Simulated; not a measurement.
A distorted cell of YN (rock salt):

```
YN
1.0
    0.00000     2.39524     2.39524
    2.39524     0.00000     2.39524
    2.39524     2.39524     0.00000
Y N
1 1
Direct
  0.50000   0.50000   0.50000
  0.00000   0.00000   0.00000
```

Computed with PBEsol (plane waves to 420 eV, PAW, scalar-relativistic). k mesh 12×12×12 (Γ-centred), Fermi-Dirac smearing 0.05 eV. Energies are smeared free energies. Stress and pressure are positive under compression. The relaxation of YN began in Pnma and ended in this group. YN is run without spin polarisation. YN was relaxed with its symmetry unable to fall.

Question: Give the stress tensor in GPa and the pressure.

Answer: 
```
    7.6      0.0      0.0
    0.0      7.6      0.0
    0.0      0.0      7.6
```
The pressure, a third of the trace, is 7.6 GPa.

Question: It is the relaxed cell scaled evenly to V/V₀ = 0.960, atoms relaxed where free. What is its energy relative to the relaxed cell?

Answer: 13 meV/atom.

(A scan under strain: stresses follow from slopes of the energy per volume, elastic moduli from its curvatures.)
